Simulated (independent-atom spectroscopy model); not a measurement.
# X-ray reflectivity of Sc / TiSi₂ / SnO₂ / V / Si

Model calculation of the specular X-ray reflectivity by Parratt recursion with Névot-Croce roughness and Henke factors; no beam divergence or background; θ is the grazing angle of incidence, not 2θ. Photon energy 6930.3 eV; layers from the top.

```
layer  density (g/cm³)  thickness (nm)  roughness of its top (nm)
   Sc             2.62            2.35                       0.18
TiSi₂             3.86            39.2                       0.54
 SnO₂              6.4            30.6                       0.15
    V             5.44            2.74                       0.31
   Si             2.33       substrate                       0.18
```

```
θ (°)  log₁₀ R
 0.07    -0.02
 0.09    -0.02
 0.11    -0.03
 0.13    -0.03
 0.15    -0.04
 0.17    -0.04
 0.19    -0.05
 0.21    -0.06
 0.23    -0.07
 0.25    -0.08
 0.27    -0.10
 0.29    -0.13
 0.31    -0.18
 0.33    -0.40
 0.35    -0.65
 0.37    -0.69
 0.39    -1.93
 0.41    -0.87
 0.43    -1.16
 0.45    -2.06
 0.47    -1.72
 0.49    -1.50
 0.51    -1.71
 0.53    -1.84
 0.55    -3.91
 0.57    -2.02
 0.59    -1.93
 0.61    -2.32
 0.63    -2.33
 0.65    -3.01
 0.67    -2.83
 0.69    -2.23
 0.71    -2.44
 0.73    -3.04
 0.75    -3.08
 0.77    -4.58
 0.79    -2.94
 0.81    -2.56
 0.83    -2.82
 0.85    -3.86
 0.87    -3.99
 0.89    -4.84
 0.91    -3.25
 0.93    -2.89
 0.95    -3.12
 0.97    -4.25
 0.99    -4.20
 1.01    -4.12
 1.03    -3.60
 1.05    -3.21
 1.07    -3.38
 1.09    -4.18
 1.11    -3.87
 1.13    -3.77
 1.15    -3.93
 1.17    -3.57
 1.19    -3.61
 1.21    -4.27
 1.23    -3.80
 1.25    -3.55
```

The reflectivity stays below one half from 0.33° on. Away from its ends the grid shows 10 minima deeper than 0.02 in log₁₀ R, and log₁₀ R is -3.5 at 1.25°. Above the critical angle this step would barely resolve the fastest fringes.
